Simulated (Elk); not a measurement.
# Compton profiles of FeRe (P-6m2)

```xyz
2
Lattice="2.6887 0.0000 0.0000 -1.3444 2.3285 0.0000 0.0000 0.0000 4.1399" Properties=species:S:1:pos:R:3 pbc="T T T"
Fe    1.3444    0.7762    2.0700
Re    0.0000    1.5523    0.0000
```

Conventional cell: a = 2.689 Å, b = 2.689 Å, c = 4.140 Å, α = 90.00°, β = 90.00°, γ = 120.00°. Around Fe (atom 1) lie 6 Re at 2.59 Å and 6 Fe at 2.69 Å. Around Re (atom 2) lie 6 Fe at 2.59 Å and 6 Re at 2.69 Å.

Computed, not measured; unless marked otherwise by PBEsol, all-electron APW+lo in Elk 11.2.3 with local patches, scalar-relativistic. k mesh 12×12×8, Fermi-Dirac smearing of 0.054 eV, RKmax 7.5. Cell and positions are as listed in the database, not relaxed. The structure is one entry of a database and needn't be the stable phase.

The momentum density of the 45 electrons in bands (cores left out) is summed up to 8 bohr⁻¹ and integrated over planes: J(p) = ∬ ρ(p) d²p⊥, in electrons a cell per bohr⁻¹, impulse approximation, no correlation correction.

(1) What are the directional profiles (Cartesian directions)?

(2) How many electrons have |p| along the first direction under 4 bohr⁻¹?

Results:

(1) 

| p (bohr⁻¹) | J[x] | J[y] | J[z] |
| --- | --- | --- | --- |
| 0.00 | 11.152 | 10.920 | 10.665 |
| 0.25 | 10.644 | 10.618 | 10.458 |
| 0.50 | 9.617 | 9.777 | 9.883 |
| 0.75 | 8.579 | 8.674 | 8.844 |
| 1.00 | 7.445 | 7.349 | 7.422 |
| 1.25 | 5.936 | 5.989 | 5.892 |
| 1.50 | 4.776 | 4.686 | 4.653 |
| 1.75 | 3.495 | 3.535 | 3.643 |
| 2.00 | 2.775 | 2.897 | 2.900 |
| 2.25 | 2.423 | 2.415 | 2.381 |
| 2.50 | 2.058 | 2.000 | 2.032 |
| 2.75 | 1.737 | 1.690 | 1.679 |
| 3.00 | 1.394 | 1.448 | 1.433 |
| 3.25 | 1.223 | 1.259 | 1.282 |
| 3.50 | 1.142 | 1.126 | 1.113 |
| 3.75 | 1.030 | 1.007 | 0.996 |
| 4.00 | 0.917 | 0.900 | 0.911 |

(2) Twice the area under J[x] is 35.15 (the cutoff trims the planes, and the coarse grid in p adds an error of a per cent or so) of 45; the rest lies at higher momentum, in the tails that orthogonality to the cores and any tightly bound shells give, or beyond the cutoff.

Keep in mind: no spin polarisation, a magnetic state may lie lower; no spin-orbit coupling on heavy atoms; this read-out of Elk was held against a second program or published values on a few crystals only; momentum cutoff trims the tails of tight shells; anisotropy of a metal carries mesh noise.

Timing: the Elk run behind this (2 atoms in its input, one SCF iteration) needed 4.7 min (wall time) on one thread of Arm Neoverse N1. Command: `OMP_NUM_THREADS=1 elk`. The host was shared, so the time is rough.
